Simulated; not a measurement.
Input:

FeBiO₃:
```
CELL_PARAMETERS angstrom
      5.20163     0.00000     0.00000
      0.00000     5.20163     0.00000
      0.00000     0.00000     4.76896
ATOMIC_POSITIONS crystal
  Fe 0.00000 0.00000 0.47489
  Fe 0.50000 0.50000 0.47489
  Bi 0.00000 0.50000 0.04086
  Bi 0.50000 0.00000 0.04086
  O  0.50000 0.50000 0.85952
  O  0.00000 0.00000 0.85952
  O  0.25000 0.75000 0.33336
  O  0.25000 0.25000 0.33336
  O  0.75000 0.25000 0.33336
  O  0.75000 0.75000 0.33336
```
The run is spin-polarised; directions of the spins, atom by atom: ↓ ↑ 0 0 ↑ ↓ 0 0 0 0.

This is the PBEsol-relaxed structure.

Question: All from plane-wave PAW PBEsol, unless another level is named. Give the bulk modulus (Birch–Murnaghan fit).

Answer: 91.0 GPa.

Question: Predict the highest zone-centre frequency (without LO–TO term).

Answer: 636 cm^-1.

Space group P4mm. The workflow started from a Materials Project entry (that database holds measured and hypothetical structures alike); the Crystallography Open Database copy checked does not list it. It is not the phase usual at ambient conditions (space group No. 161). Symmetry was held in the PBEsol relaxation, as lowered by the spin order. At this level the phase is dynamically unstable (imaginary phonons). The final state is antiferromagnetic, chosen from 5 collinear starts compared on coarse meshes (ties went to the first, and starts can fall back to one state), not a proven ground state. No Hubbard U is applied. Spin–orbit coupling is left out wherever it is not named.

Potentials: the earlier of the program's two PAW sets. The files were generated under PBE; for other functionals the program regenerates the frozen cores, and for LDA and PBEsol the local potential too.
